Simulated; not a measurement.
## Kick test of a cell of BeSeO4

The cell was found from a structure generator's guess, not taken from experiment.

Computed with an electronic-structure code, DFT PBE, scalar-relativistic, plane waves, PAW. Cutoff 420 eV; k points 6×6×10 on the computed 6-atom cell (Γ-centred); Gaussian smearing, width 0.02 eV; no spin polarisation.

The cell below (6 atoms, space group Cmmm (No. 65)) is relaxed within its symmetry.

```
CELL_PARAMETERS angstrom
2.87527 -3.99771 0.00000
2.87527 3.99771 0.00000
0.00000 0.00000 2.69197
ATOMIC_POSITIONS crystal
Be 0.00000 0.00000 0.00000
Se 0.50000 0.50000 0.50000
O 0.65693 0.34307 0.00000
O 0.81316 0.81316 0.50000
O 0.34307 0.65693 0.00000
O 0.18684 0.18684 0.50000
```

For the test a repeat of it with 12 atoms (edges 2.69, 4.92, 9.51 Å) was strained at random (σ = 1.5 % a component), the atoms were moved at random (σ = 0.15 Å), and all was relaxed again on a coarse 6×4×2 mesh (in the run’s order of axes) with 0.10 eV smearing, with no symmetry imposed.

No dispersion correction is applied, so the spacing and binding between layers, chains or molecules are poorly described.

Problem. Does it come back?

Solution. It returns, within 1 meV/atom of the unmoved cell on that mesh and with the same symmetry when read at 0.1 Å (P2/m at 0.01 Å, so small strains and shifts remain). So it is stable against the distortions that fit this cell and that this random move excites. Modes that don't fit the cell aren't tested.

Wall time of the runs, where recorded: PBE single point (12 atoms), 13 s; PBE cell relaxation (2 runs, 6 to 12 atoms), 62 s to 3.2 min each. They ran on one thread of AMD EPYC 7R43 (Zen 3). Launch command: `dft run input.yaml --threads 1 --pin off --max-ram 2560MiB --backend cpu --events-out ev --progress --plain --runs-dir out`. The times give a sense of scale, and aren't a controlled comparison. The hosts were shared, and the program was a development build.
